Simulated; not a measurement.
ZnS:
```
CELL_PARAMETERS angstrom
      3.78560     0.00000     0.00000
     -1.89280     3.27843     0.00000
      0.00000     0.00000    18.57654
ATOMIC_POSITIONS crystal
  Zn 0.00000 0.00000 0.00003
  Zn 0.00000 0.00000 0.50003
  Zn 0.33333 0.66667 0.16682
  Zn 0.66667 0.33333 0.66682
  Zn 0.66667 0.33333 0.33328
  Zn 0.33333 0.66667 0.83328
  S  0.00000 0.00000 0.12511
  S  0.00000 0.00000 0.62511
  S  0.33333 0.66667 0.29163
  S  0.66667 0.33333 0.79163
  S  0.66667 0.33333 0.45813
  S  0.33333 0.66667 0.95813
```

Relaxed with PBEsol.

Question: Give the optical modes at the zone centre with their infrared activity from DFPT, DFT-PBEsol with PAW potentials.

Answer: Transverse frequencies, without the LO–TO term; a row sums one degenerate level. "IR-inactive" here marks an intensity that rounds to 0.00: some of these rows are A₁ or E₁ modes, allowed by symmetry but very weak (0.004 (D/Å)²/amu at 291 cm⁻¹, for example).

```
ω (cm⁻¹)  degeneracy  IR ((D/Å)²/amu)     activity
--------  ----------  ---------------  -----------
42                 2             0.00  IR-inactive
43                 2             0.00  IR-inactive
64                 2             0.00  IR-inactive
65                 2             0.00  IR-inactive
70                 2             0.00  IR-inactive
100                1             0.00  IR-inactive
101                1             0.00  IR-inactive
170                1             0.00  IR-inactive
172                1             0.00  IR-inactive
195                1             0.00  IR-inactive
278                1            24.73           IR
280                2            47.35           IR
281                2             0.00  IR-inactive
284                2             0.00  IR-inactive
286                2             0.35           IR
291                2             0.00  IR-inactive
292                2             0.00  IR-inactive
335                1             0.00  IR-inactive
335                1             0.00  IR-inactive
336                1             0.00  IR-inactive
338                1             0.00  IR-inactive
338                1             0.00  IR-inactive
```

Question: How high does the top mode go among those that the LO–TO term moves?

Answer: 339 cm⁻¹ for q along x, 339 cm⁻¹ for q along y, 339 cm⁻¹ for q along z.

Space group P6_3mc (6H polytype). The workflow started from an entry of the Crystallography Open Database (COD). Its sites differ from those of the usual phase in this space group: another stacking or structure type. Symmetry was held in the PBEsol relaxation; its stability against distortions is not shown here.

Potentials: the later of the program's two PAW sets. The files were generated under PBE; for other functionals the program regenerates the frozen cores, and for LDA and PBEsol the local potential too.
